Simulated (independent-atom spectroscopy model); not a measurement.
# X-ray reflectivity of Ta / Si

Simulated: specular X-ray reflectivity by Parratt recursion with Névot-Croce roughness and Henke factors; no beam divergence or background; θ is the grazing angle of incidence, not 2θ. Photon energy 10000 eV; layers from the top.

| layer | density (g/cm³) | thickness (nm) | roughness of its top (nm) |
| --- | --- | --- | --- |
| Ta | 14.6 | 3.73 | 0.88 |
| Si | 2.33 | substrate | 0.27 |

```
θ (°)  log₁₀ R
  0.1    -0.05
 0.15    -0.09
  0.2    -0.24
 0.25    -0.39
  0.3    -0.53
 0.35    -0.68
  0.4    -0.84
 0.45    -1.00
  0.5    -1.18
 0.55    -1.37
  0.6    -1.57
 0.65    -1.78
  0.7    -2.02
 0.75    -2.28
  0.8    -2.56
 0.85    -2.88
  0.9    -3.23
 0.95    -3.58
    1    -3.80
 1.05    -3.82
  1.1    -3.75
 1.15    -3.69
  1.2    -3.66
 1.25    -3.66
  1.3    -3.69
 1.35    -3.74
  1.4    -3.81
 1.45    -3.89
  1.5    -3.98
 1.55    -4.07
  1.6    -4.17
 1.65    -4.27
  1.7    -4.36
 1.75    -4.44
  1.8    -4.52
 1.85    -4.59
  1.9    -4.65
 1.95    -4.71
    2    -4.77
 2.05    -4.83
  2.1    -4.89
 2.15    -4.94
  2.2    -5.00
 2.25    -5.06
  2.3    -5.12
 2.35    -5.18
  2.4    -5.24
 2.45    -5.30
  2.5    -5.36
 2.55    -5.42
```

The reflectivity stays below one half from 0.25° on. Away from its ends the grid shows 1 minimum deeper than 0.02 in log₁₀ R, and log₁₀ R is -5.4 at 2.55°.
